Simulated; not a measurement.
CuI (wurtzite, space group No. 186) at seven volumes, DFT-PBE with PAW potentials, shape and atoms relaxed at each. One row is withheld.

| V (Å³/atom) | P (GPa) | gap on the k-mesh (eV) |
|---|---|---|
| 25.561 | 4.66 | 1.40 |
| 26.404 | ? | ? |
| 27.246 | 1.28 | 1.22 |
| 28.089 | 0.00 | 1.14 |
| 28.932 | -1.06 | 1.06 |
| 29.774 | -1.94 | 0.99 |
| 30.617 | -2.66 | 0.93 |

Q: Fit the shown pressures and predict the withheld one.

A: P = (3/2)B₀(x^(7/2) − x^(5/2))[1 + (3/4)(B′ − 4)(x − 1)] with x = (V₀/V)^(2/3). Least squares on the six rows gives V₀ = 28.089 Å³/atom, B₀ = 38.7 GPa, B′ = 5.20. At V = 26.404, x = 1.0421 and P = 2.81 GPa. The run itself gave 2.81 GPa.

Q: Do the same for the gap.

A: A parabola in y = ln(V/V₀) gives E_g = 1.14 + (-2.6)y + (2)y² eV; at y = -0.0619 that is 1.31 eV. The run gave 1.31 eV.

Space group P6_3mc (wurtzite). The first step of the workflow began from a Materials Project structure, measured or hypothetical; the Crystallography Open Database files this formula in space group No. 186, but the cells were not matched. It is not the phase usual at ambient conditions (space group No. 216). Symmetry was held in the PBE relaxation; whether a distortion lowers the energy is not shown. The run is not spin-polarised. Spin–orbit coupling is left out wherever it is not named.

Potentials: the later of the program's two PAW sets.
